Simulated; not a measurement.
A starting guess for BiB:

```yaml
crystal:
  lattice:
    - [0.00000, 2.80409, 2.80409]
    - [2.80409, 0.00000, 2.80409]
    - [2.80409, 2.80409, 0.00000]
  atoms:
    - { symbol: Bi, position: [0.75000, 0.75000, 0.75000] }
    - { symbol: B, position: [0.00000, 0.00000, 0.00000] }
```

Q: What pressure does the unnamed program at the r²SCAN level (PAW) find here?

A: -4.4 GPa.

Q: Cell and atoms are relaxed under the start's symmetry. What changes?

A: The volume shrinks by 6.3 % and the energy changes by -20 meV/atom; space group F-43m. Structure at the end of this first relaxation, on a coarse k-mesh:
```yaml
crystal:
  lattice:
    - [0.00000, 2.74420, 2.74420]
    - [2.74420, 0.00000, 2.74420]
    - [2.74420, 2.74420, 0.00000]
  atoms:
    - { symbol: Bi, position: [0.75000, 0.75000, 0.75000] }
    - { symbol: B, position: [0.00000, 0.00000, 0.00000] }
```

A made-up cell: these elements were put on the sites of a structure type; neither database checked (COD, Materials Project) lists it. Whether it is the stable phase at ambient conditions was not checked. The cell was relaxed with r²SCAN under the symmetry of its start; its stability against distortions is not shown here. Scalar-relativistic: spin–orbit coupling is off unless named, which matters more the heavier the elements.

Potentials: the later of the program's two PAW sets.
